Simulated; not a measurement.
HfGeSe:
Space group P4/nmm, origin choice 1 (No. 129); a = b = 3.704 Å, c = 8.238 Å, α = β = γ = 90.00°

```tsv
atom	site	symmetry	x	y	z
Se	2c	4mm	0.5000	0.0000	0.3785
Ge	2a	-4m2	0.0000	0.0000	0.0000
Hf	2c	4mm	0.0000	0.5000	0.2603
```

Relaxed at zero pressure with r²SCAN (plane waves, PAW).

### Question
The volume is lowered by 6 % and shape and atoms relax at that volume. What pressure results, and how do the axes share the change?

### Answer
8.3 GPa; a -1.9 %, b -1.9 %, c -2.3 %; the energy rises by 27 meV/atom.

### Question
Give the new structure.

### Answer

Space group P4/nmm, origin choice 1 (No. 129); a = 3.634 Å, b = 3.634 Å, c = 8.044 Å, α = 90.00°, β = 90.00°, γ = 90.00°

| atom | site | symmetry | x | y | z |
|---|---|---|---|---|---|
| Se | 2c | 4mm | 0.5000 | 0.0000 | 0.3805 |
| Ge | 2a | -4m2 | 0.0000 | 0.0000 | 0.0000 |
| Hf | 2c | 4mm | 0.0000 | 0.5000 | 0.2624 |

The phase is kept; no other phase was compared at this pressure.

The workflow started from an entry of the Crystallography Open Database (COD). Whether it is the stable phase at ambient conditions was not checked. The cell keeps a stress of up to 0.3 GPa. Symmetry was held in the r²SCAN relaxation; its stability against distortions is not shown here. The run is not spin-polarised. Spin–orbit coupling is left out wherever it is not named.

Potentials: the later of the program's two PAW sets.
